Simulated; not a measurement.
Level of theory: DFT, LDA, scalar-relativistic, no spin polarisation; plane waves to 420 eV with PAW datasets, 10×10×10 k-mesh, Gaussian smearing of 0.05 eV; PAW files: the program's generated set soft_2.

The calculation on XAs, where X is one element, gave:

* Space group: Pm-3m (No. 221)
* Conventional cell: a = 3.580 Å, b = 3.580 Å, c = 3.580 Å, α = 90.00°, β = 90.00°, γ = 90.00°
* Volume: 22.94 Å³/atom
* Band gap: zero (metallic)
* Density of states at the Fermi level: 0.83 states/(eV·atom)
* f electrons (orthogonalised atomic orbitals): X 0.63
* Formation energy from the elements (0 K, uncorrected): -1.16 eV/atom
* Bulk modulus (Birch–Murnaghan): 112 GPa
* Pressure derivative B0′: 4.1

Sites: X on 1a, As on 1b.

**Question.** Which element is X?
A. Th
B. Ra
C. Pa
D. Ac

**Answer.** A. X is Th, so the compound is ThAs.

The start was a prototype's sites filled with these elements. The Crystallography Open Database lists the compound in space group Fm-3m (rock salt), so this is a trial structure.

Scalar-relativistic only: spin–orbit splittings of the heavy atoms' levels are missing. The cell is a metal with an odd number of electrons, and spin polarisation wasn't tried.

Time and hardware: 5 of the runs behind this (LDA single point; inputs of 2 atoms) took 1.4 to 3.6 s of wall time each (median 1.7 s), on 4 threads (processor not recorded). The program was a development build.
